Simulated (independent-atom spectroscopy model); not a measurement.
## Angle-resolved photoemission from 3.1 nm Cu on Si

Calculated: angle-resolved photoelectron peak ratio of a uniform film on a substrate, with effective attenuation lengths from TPP-2M inelastic mean free paths (nominal band gaps) corrected for elastic scattering by the single-scattering albedo, Dirac-Hartree-Slater cross sections, magic-angle geometry in the dipole approximation. Angles are from the surface normal. Film Cu (8.31 g/cm³) on Si (2.33 g/cm³), photon energy 1486.7 eV, peaks Cu 2p3/2 (film) and Si 2s (substrate).

Attenuation lengths: 0.775 nm for the film peak in the film, 1.62 nm for the substrate peak in the film and 2.75 nm in the substrate.

The ratio is R = R∞·[1 − exp(−d/(L_f cos θ))]/exp(−d/(L_s cos θ)), with L_f and L_s the first two lengths and R∞ = 7.739 the ratio of the bulk signals, which holds the third.

```csv
emission angle (°),film/substrate ratio
0,51.5
10,53.2
20,58.5
30,69.9
40,93.7
45,116
50,152
55,218
```
